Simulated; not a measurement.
CaCl$_{2}$ (rutile, P4_2/mnm) under volume change, the unnamed program at the r²SCAN level (PAW), shape and atoms relaxed at each volume.

| V (Å³/atom) | E − E(relaxed) (meV/atom) | P (GPa) | gap on the k-mesh (eV) |
|---|---|---|---|
| 25.909 | 30.5 | 4.17 | 5.92 |
| 26.763 | 12.8 | 2.54 | 5.92 |
| 27.617 | 3.0 | 1.16 | 5.92 |
| 28.472 | 0.0 | 0.00 | 5.92 |
| 29.326 | 2.7 | -0.98 | 5.91 |
| 30.180 | 10.1 | -1.79 | 5.90 |
| 31.034 | 21.5 | -2.46 | 5.89 |

**Question.** What does a third-order Birch–Murnaghan fit give for V₀, B₀ and B′?

**Answer.** V₀ = 28.47 Å³/atom, B₀ = 35.3 GPa, B′ = 4.8.

The workflow started from a Materials Project entry (that database holds measured and hypothetical structures alike); the Crystallography Open Database copy checked does not list it. COD files the formula under space group No. 58. Its standing as an ambient phase is unchecked. Symmetry was held in the r²SCAN relaxation; whether a distortion lowers the energy is not shown.

Potentials: the later of the program's two PAW sets.
